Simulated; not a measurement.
## How much energy warms a nanoscale cell?

The energy that a pulse needs to warm a small volume, and the thermal time constant, scale with heat capacity per volume.

α-quartz SiO2 serves as the reference. A cube of 10 nm edge is warmed by 100 K from 300 K, with the heat capacity held at its 300 K value. All rows have a gap.

Where the numbers come from: C_V, highest phonon, zero-point energy, vibrational entropy: r²SCAN, harmonic phonons over the whole zone; volume per atom: r²SCAN, relaxed cell. The D4 dispersion term is added in values of the rows Te, PtS2.

Working rules: share of the Dulong–Petit value = C_V/24.94; C per volume = C_V/(0.6022 V); energy = C per volume × edge³ × ΔT, with 1 nm³ = 10⁻²¹ cm³.

```csv
crystal,C_V at 300 K (J/(K·mol of atoms)),V (Å³/atom),highest phonon (cm⁻¹),zero-point energy (meV/atom),vibrational entropy at 300 K (J/(K·mol of atoms)),share of 3R (%),C per volume (J/(K·cm³)),energy (fJ)
Te (trigonal Se type),24.5,34.90,157,16,49.8,98,1.166,0.12
CdO (rock salt),22.2,13.03,485,43,28.0,89,2.829,0.28
"α-quartz SiO2, reference",14.7,12.62,1242,105,13.9,59,1.934,0.19
KF (rock salt),23.5,18.80,324,31,33.0,94,2.076,0.21
PtS2 (CdI2 type),21.8,18.94,371,47,25.3,87,1.911,0.19
CdS (rock salt),23.8,20.27,278,26,38.4,95,1.950,0.20
FeS2 (Pa-3),20.2,13.14,461,61,17.3,81,2.553,0.26
```

Runs started from generated or typed cells of the structure named: Te; CdO; PtS2. No claim is made that these are known or stable phases: CdS (rock salt). Over 15 meV/atom above the lowest phase of their formula at hand: CdS (rock salt) (80 meV/atom, r²SCAN). Known as high-pressure phases, here at zero pressure: CdS (rock salt). Run without spin polarisation: FeS2. Spin–orbit coupling is left out unless named.

The steps for CdS (rock salt):

- share of 3R: 100 × 23.8/24.94 = 95 %
- heat capacity per volume: 23.8/(0.6022 × 20.27) = 1.950 J/(K·cm³)
- energy: 1.950 × 10³ × 100 × 10⁻⁶ = 0.20 fJ

By heat capacity per volume (lowest first): Te (1.166 ± 0.044), PtS2 (1.911 ± 0.072) ≈ α-quartz SiO2 (1.934 ± 0.072) ≈ CdS (rock salt) (1.950 ± 0.073), KF (2.076 ± 0.078), FeS2 (2.553 ± 0.096), CdO (2.829 ± 0.11). The ± follows from allowances picked for this note (C_V 2 %, volume per atom 1 %, 3 % for the model), carried to first order and added in quadrature; ≈ joins neighbours closer than their two ± added in quadrature. On this figure 1 of 6 candidates do clearly better than the reference.

Share of 3R falls with zero-point energy in these rows (rank correlation −1.00 over 7 rows). The usual reason: stiff, high-frequency modes are frozen out at room temperature. The usual expectation is that heat capacity per volume falls with volume per atom (near the classical limit every atom holds 3k_B, so the number of atoms per volume decides). These rows show that weakly (rank correlation −0.57 over 7 rows); without α-quartz SiO2 it is −0.94.

Constant-volume harmonic values; C_P is higher, by little in stiff crystals and by several percent in soft ones. Where several phases of a formula are at hand, those over 0.1 eV/atom above the lowest were not drawn (by r²SCAN where it compared them, else by the largest value; a layered or molecular lowest phase counts only with a dispersion term); other phases could lie lower still. Each row is the phase named, which need not be the stable one under ambient conditions. The rows are a sample and no shortlist: familiar crystals first, some related and some not, whatever their agreement with measurement; tables with many equal figures were not kept. Limits of the draw: crystals with a gap; no unfamiliar magnets, and cubic perovskites only if shown or known to be stable. As a rule kept out of such tables: 4f compounds, open-shell compounds run without a Hubbard term, cells found unstable in the tests at hand, cells close to a higher symmetry, and runs set to a pressure or over 12 % in volume from the crystal's fullest run.
